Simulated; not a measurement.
Input:

Input:
```yaml
crystal:
  lattice:
    - [-1.54319, 1.54319, 1.54319]
    - [1.54319, -1.54319, 1.54319]
    - [1.54319, 1.54319, -1.54319]
  atoms:
    - { symbol: Re, position: [0.0, 0.0, 0.0] }
kpoints:
  mp_grid: { grid: [15, 15, 15] }
hamiltonian:
  xc: r2scan
  pseudopotentials: { paw: { folder: ./paw }, kind: paw }
scf:
  occupations: { method: gaussian, width: 0.1 }
relax:
  f_tol: 0.02
  max_steps: 150
  cell: {}
output: { eigenvalues: true }
```

Output (shortened):

```
Pseudopotential: Re, paw, valence charge 15
Functional definition: r2SCAN
Crystal: 1 atoms, lattice volume = 14.700 Å³
Basis set: ecut = 500 eV, 369 PW (Γ), exchange–correlation on 80×80×80 points (64 copies of the dense FFT grid, shifted against one another)
Bands: 12, of which v1, the nominal top of the filled ones, is band 8 counted from 1 (7 counted from 0)
Symmetry: 48 space group operations
Space group: Im-3m (ITA 229), of the structure as read, at distance tolerance 2.4e-5 Å
k-points: 120 of 3375
iter 1 solved again at ethr=2.92e-3 eV; its pass at ethr=3.10e-3 eV (dr2=4.38e-1 eV) is discarded
SCF iter   1: F=—  HF=-10881.625273 eV  |F-HF|=—  |Δ(HF+E_count)|=         —  Δρ=6.44e-2  dr2=4.39e-1  dr2_τ=3.64e-2  ethr=2.92e-3  ⟨swp⟩=1.0  Hψ=10695  notcnv=0
preconditioner: auto → none
SCF iter   2: F=—  HF=-10881.578259 eV  |F-HF|=—  |Δ(HF+E_count)|=   4.70e-2  Δρ=2.80e-2  dr2=3.76e-2  dr2_τ=2.02e-2  ethr=2.92e-3  ⟨swp⟩=2.5  Hψ=2619  notcnv=0
SCF iter   3: F=—  HF=-10881.593315 eV  |F-HF|=—  |Δ(HF+E_count)|=   1.51e-2  Δρ=1.03e-2  dr2=4.53e-3  dr2_τ=6.14e-4  ethr=2.51e-4  ⟨swp⟩=2.0  Hψ=2161  notcnv=0  defer=2
SCF iter   4: F=—  HF=-10881.596328 eV  |F-HF|=—  |Δ(HF+E_count)|=   3.01e-3  Δρ=4.72e-4  dr2=1.19e-5  dr2_τ=1.71e-6  ethr=3.02e-5  ⟨swp⟩=2.6  Hψ=2339  notcnv=0  defer=2
SCF iter   5: F=—  HF=-10881.596336 eV  |F-HF|=—  |Δ(HF+E_count)|=   7.17e-6  Δρ=6.20e-5  dr2=4.54e-7  dr2_τ=9.66e-8  ethr=7.96e-8  ⟨swp⟩=2.0  Hψ=2000  notcnv=0  defer=2
SCF iter   6: F=-10881.596335 eV  HF=-10881.596335 eV  |F-HF|=2.57e-9  |Δ(HF+E_count)|=   1.77e-7  Δρ=7.02e-6  dr2=4.06e-9  dr2_τ=6.32e-10  ethr=6.67e-10  ⟨swp⟩=5.9  Hψ=6781  notcnv=0
SCF 1 converged in 6 iterations: F = -10881.596335 eV  dr2 = 4.06e-9
relax step   1: F+E_penalty+E_count = -10881.59633535 eV  Δ(F+E_penalty+E_count) = +0.000e0 eV  max|allowed force component| = 0.000e0 eV/Å  Δτ_max = 0.0000 Å  P = +3.867 GPa  Ω = 14.700 Å³  (6 SCF iters, dr2 threshold 1.00e-7 eV, accepted)
Crystal: 1 atoms, lattice volume = 15.193 Å³
Basis set: ecut = 500 eV, 381 PW (Γ), exchange–correlation on 80×80×80 points (64 copies of the dense FFT grid, shifted against one another)
iter 1 solved again at ethr=1.69e-7 eV; its pass at ethr=3.10e-3 eV (dr2=2.54e-5 eV) is discarded
SCF iter   1: F=—  HF=-10881.561566 eV  |F-HF|=—  |Δ(HF+E_count)|=         —  Δρ=1.02e-3  dr2=3.00e-5  dr2_τ=3.07e-2  ethr=1.69e-7  ⟨swp⟩=2.3  Hψ=10959  notcnv=0
preconditioner: auto → none
SCF iter   2: F=—  HF=-10881.588928 eV  |F-HF|=—  |Δ(HF+E_count)|=   2.74e-2  Δρ=9.50e-4  dr2=4.72e-5  dr2_τ=1.77e-5  ethr=1.69e-7  ⟨swp⟩=3.4  Hψ=3183  notcnv=0
SCF iter   3: F=—  HF=-10881.589000 eV  |F-HF|=—  |Δ(HF+E_count)|=   7.23e-5  Δρ=2.96e-4  dr2=5.04e-6  dr2_τ=1.94e-6  ethr=1.69e-7  ⟨swp⟩=2.0  Hψ=2343  notcnv=0
SCF iter   4: F=-10881.589008 eV  HF=-10881.589008 eV  |F-HF|=1.15e-7  |Δ(HF+E_count)|=   8.39e-6  Δρ=2.59e-5  dr2=4.67e-8  dr2_τ=8.44e-8  ethr=6.67e-10  ⟨swp⟩=4.0  Hψ=7761  notcnv=0
SCF 2 converged in 4 iterations: F = -10881.589008 eV  dr2 = 4.67e-8
relax step   2: F+E_penalty+E_count = -10881.58900833 eV  Δ(F+E_penalty+E_count) = +7.327e-3 eV  max|allowed force component| = 0.000e0 eV/Å  Δτ_max = 0.0000 Å  P = -8.240 GPa  Ω = 15.193 Å³  energy of the carried Pulay correction = -3.634e-5 eV  (4 SCF …
Crystal: 1 atoms, lattice volume = 14.854 Å³
iter 1 solved again at ethr=7.89e-8 eV; its pass at ethr=3.10e-3 eV (dr2=1.18e-5 eV) is discarded
SCF iter   1: F=—  HF=-10881.586586 eV  |F-HF|=—  |Δ(HF+E_count)|=         —  Δρ=7.04e-4  dr2=1.04e-5  dr2_τ=1.40e-2  ethr=7.89e-8  ⟨swp⟩=2.0  Hψ=11048  notcnv=0
preconditioner: auto → none
SCF iter   2: F=—  HF=-10881.598046 eV  |F-HF|=—  |Δ(HF+E_count)|=   1.15e-2  Δρ=6.19e-4  dr2=1.74e-5  dr2_τ=5.60e-6  ethr=6.97e-8  ⟨swp⟩=3.3  Hψ=2873  notcnv=0
SCF iter   3: F=—  HF=-10881.598087 eV  |F-HF|=—  |Δ(HF+E_count)|=   4.07e-5  Δρ=2.00e-4  dr2=1.87e-6  dr2_τ=5.13e-7  ethr=6.97e-8  ⟨swp⟩=3.0  Hψ=2402  notcnv=0
SCF iter   4: F=—  HF=-10881.598088 eV  |F-HF|=—  |Δ(HF+E_count)|=   1.84e-6  Δρ=5.02e-5  dr2=1.66e-7  dr2_τ=8.81e-8  ethr=1.24e-8  ⟨swp⟩=2.3  Hψ=2255  notcnv=0
SCF iter   5: F=—  HF=-10881.598088 eV  |F-HF|=—  |Δ(HF+E_count)|=   1.39e-8  Δρ=2.39e-5  dr2=2.57e-8  dr2_τ=7.68e-9  ethr=1.10e-9  ⟨swp⟩=2.7  Hψ=2250  notcnv=0
SCF iter   6: F=—  HF=-10881.598088 eV  |F-HF|=—  |Δ(HF+E_count)|=   3.81e-8  Δρ=1.06e-5  dr2=4.93e-9  dr2_τ=1.50e-9  ethr=1.71e-10  ⟨swp⟩=2.6  Hψ=2149  notcnv=0
SCF iter   7: F=—  HF=-10881.598088 eV  |F-HF|=—  |Δ(HF+E_count)|=   7.08e-9  Δρ=4.88e-6  dr2=1.06e-9  dr2_τ=3.35e-10  ethr=3.29e-11  ⟨swp⟩=2.5  Hψ=2061  notcnv=0
SCF iter   8: F=—  HF=-10881.598088 eV  |F-HF|=—  |Δ(HF+E_count)|=   1.87e-9  Δρ=1.12e-6  dr2=5.58e-11  dr2_τ=1.70e-11  ethr=7.05e-12  ⟨swp⟩=3.0  Hψ=2417  notcnv=0
SCF iter   9: F=-10881.598088 eV  HF=-10881.598088 eV  |F-HF|=3.64e-12  |Δ(HF+E_count)|=  9.82e-11  Δρ=1.01e-7  dr2=4.58e-13  dr2_τ=1.43e-13  ethr=1.00e-12  ⟨swp⟩=5.4  Hψ=5479  notcnv=0
SCF 3 converged in 9 iterations: F = -10881.598088 eV  dr2 = 4.58e-13
relax step   3: F+E_penalty+E_count = -10881.59808847 eV  Δ(F+E_penalty+E_count) = -1.753e-3 eV  max|allowed force component| = 0.000e0 eV/Å  Δτ_max = 0.0000 Å  P = -0.153 GPa  Ω = 14.854 Å³  energy of the carried Pulay correction = -1.148e-5 eV  (9 SCF iters, accepted)
Crystal: 1 atoms, lattice volume = 14.848 Å³
iter 1 solved again at ethr=1.89e-11 eV; its pass at ethr=3.10e-3 eV (dr2=2.84e-9 eV) is discarded
SCF iter   1: F=—  HF=-10881.598088 eV  |F-HF|=—  |Δ(HF+E_count)|=         —  Δρ=1.28e-5  dr2=3.45e-9  dr2_τ=4.79e-6  ethr=1.89e-11  ⟨swp⟩=3.0  Hψ=10683  notcnv=0
preconditioner: auto → none
SCF iter   2: F=-10881.598092 eV  HF=-10881.598092 eV  |F-HF|=1.26e-8  |Δ(HF+E_count)|=   4.02e-6  Δρ=1.14e-5  dr2=6.00e-9  dr2_τ=2.03e-9  ethr=1.89e-11  ⟨swp⟩=2.0  Hψ=5406  notcnv=0
SCF 4 converged in 2 iterations: F = -10881.598092 eV  dr2 = 6.00e-9
relax step   4: F+E_penalty+E_count = -10881.59809180 eV  Δ(F+E_penalty+E_count) = -3.336e-6 eV  max|allowed force component| = 0.000e0 eV/Å  Δτ_max = 0.0000 Å  P = +0.003 GPa  Ω = 14.848 Å³  energy of the carried Pulay correction = -1.102e-5 eV  (2 SCF …
Crystal: 1 atoms, lattice volume = 14.848 Å³
iter 1 solved again at ethr=8.63e-9 eV; its pass at ethr=3.10e-3 eV (dr2=1.29e-6 eV) is discarded
SCF iter   1: F=—  HF=-10881.598103 eV  |F-HF|=—  |Δ(HF+E_count)|=         —  Δρ=1.52e-5  dr2=7.08e-9  dr2_τ=4.89e-9  ethr=8.63e-9  ⟨swp⟩=3.2  Hψ=12637  notcnv=0
preconditioner: auto → none
SCF iter   2: F=—  HF=-10881.598103 eV  |F-HF|=—  |Δ(HF+E_count)|=   1.26e-8  Δρ=7.88e-6  dr2=1.96e-9  dr2_τ=5.53e-10  ethr=4.72e-11  ⟨swp⟩=2.2  Hψ=1933  notcnv=0
SCF iter   3: F=—  HF=-10881.598103 eV  |F-HF|=—  |Δ(HF+E_count)|=   3.73e-9  Δρ=5.57e-7  dr2=1.45e-11  dr2_τ=2.05e-11  ethr=1.31e-11  ⟨swp⟩=3.0  Hψ=2381  notcnv=0
SCF iter   4: F=-10881.598103 eV  HF=-10881.598103 eV  |F-HF|=0.00e0  |Δ(HF+E_count)|=  1.09e-11  Δρ=1.15e-7  dr2=1.02e-12  dr2_τ=4.93e-13  ethr=1.00e-12  ⟨swp⟩=5.1  Hψ=5172  notcnv=0
SCF 5 converged in 4 iterations: F = -10881.598103 eV  dr2 = 1.02e-12
relax step   5: F+E_penalty+E_count = -10881.59810292 eV  Δ(F+E_penalty+E_count) = -1.112e-5 eV  max|allowed force component| = 0.000e0 eV/Å  Δτ_max = 0.0000 Å  P = +0.003 GPa  Ω = 14.848 Å³  stress off target by 2.58e-3 GPa  SCF on the basis re-selected at …
basis re-selected at this cell: Δ(F+E_penalty+E_count) = -1.112e-5 eV, ΔP = -0.001 GPa vs the last step
SCF converged after 4 iterations
Stability not checked: this state was not tested for a lower state beside it, because too few of the mixer's solves of this state at the end of the SCF gave a …
Free energy (F): -10881.598103 eV
Harris-Foulkes:  -10881.598103 eV  (|F-HF|=0.00e0)
Internal energy: -10881.591898 eV  (E = F + TS)
E sigma→0 (E₀):  -10881.595000 eV
Entropy (-TS):   -0.006205 eV (-6.205 meV/atom)
Fermi energy:    24.580334 eV
--- Per-component energies (eV) ---
  E_band       = -90.030331
  E_kinetic    = 523.098757
  E_local      = -779.603045  (includes V_loc(G=0)·N_el)
  E_nonlocal   = 81.152347
  E_hartree    = 271.987991
  E_xc         = -336.938399
  E_vxc        = -320.709294  (∫ρ·V_xc dr)
  E_paw        = -8737.034949  (= ΣΔE_a)
  E_vpaw       = -154.611177  (= ΣTr[D̂ρ^β])
  E_aug_tail   = 0.000017  (compensation charges beyond the density's cutoff)
  E_vtau       = 16.666053  (kinetic-family band-sum trace: ∫τ·v_τ [+ j·A + Jᵃ·Aᵃ] dr)
  E_ewald      = -1903.783578
  E_core_change = -0.471039  (= ΣΔE_core)
  E_smearing   = -0.006205  (= −TS)
  E_closure    =  0.000000  (closes the sum)
  Σ components = -10881.598103   (vs F -10881.598103, Δ=0.00e0)
  [band-id]    e_kinetic+e_local+e_nonlocal+2·e_hartree+e_vxc+e_vpaw+e_augmentation_tail+e_vtau = -90.030361   (vs E_band -90.030331, Δ=-2.96e-5)
--- Forces (eV/Å), atoms counted from 1 ---
  atom   1  Re     0.00000000     0.00000000     0.00000000
  max |Σ_I F_I| component: 0.0 eV/Å
--- Stress (GPa, compression-positive) ---
        0.002578       0.000000       0.000000
        0.000000       0.002578       0.000000
        0.000000       0.000000       0.002578
  P = ⅓ Tr σ = 0.0026 GPa (0.026 kbar)
--- Band table (eV; the first three rows and the last of 120) ---
  k-point 0: bands = ["-58.2065", "-18.7694", "-18.7694", "-18.7694", "13.3066", "21.7165", "21.7165", "21.7165", "25.5300", "25.5300", "39.8012", "39.8012"]
  k-point 1: bands = ["-58.2006", "-18.8285", "-18.7881", "-18.7696", "13.5359", "21.5879", "21.6933", "21.9323", "25.3321", "25.5330", "39.9774", "40.1770"]
  k-point 2: bands = ["-58.1840", "-18.9933", "-18.8406", "-18.7702", "14.1862", "21.2423", "21.5830", "22.5686", "24.9511", "25.5548", "40.3535", "41.2599"]
  k-point 119: bands = ["-57.9696", "-19.6683", "-19.6582", "-19.6582", "17.2937", "17.3251", "27.7570", "27.7570", "28.0742", "32.2688", "33.2278", "33.2278"]
--- Relaxed structure (4 steps of the walk, 3 accepted, 1 SCFs on fresh bases) ---
  F+E_penalty+E_count = -10881.59810292 eV   max|allowed force component| = 0.000e0 eV/Å   (the final SCF, on the basis selected at the relaxed cell)
  cell:  # Å, volume = 14.8477 Å³
    - [-1.5483411850570399, 1.5483411850570399, 1.5483411850570399]
    - [1.5483411850570399, -1.5483411850570399, 1.5483411850570399]
    - [1.5483411850570399, 1.5483411850570399, -1.5483411850570399]
  atoms:
    - { symbol: Re, position: [0.0, 0.0, 0.0] }
```

Cost: about 14 core-seconds (a rough figure) on shared cores.

The start of the workflow was typed in or built on a structure type; the Crystallography Open Database copy checked does not list it. It is not the phase usual at ambient conditions (space group No. 194). The cell was relaxed with r²SCAN under the symmetry of its start; its stability against distortions is not shown here. No spin polarisation was allowed. Scalar-relativistic: spin–orbit coupling is off unless named, which matters more the heavier the elements.

Potentials: the earlier of the program's two PAW sets. The files were generated under PBE; for other functionals the program regenerates the frozen cores, and for LDA and PBEsol the local potential too.

The program is a plane-wave DFT code.
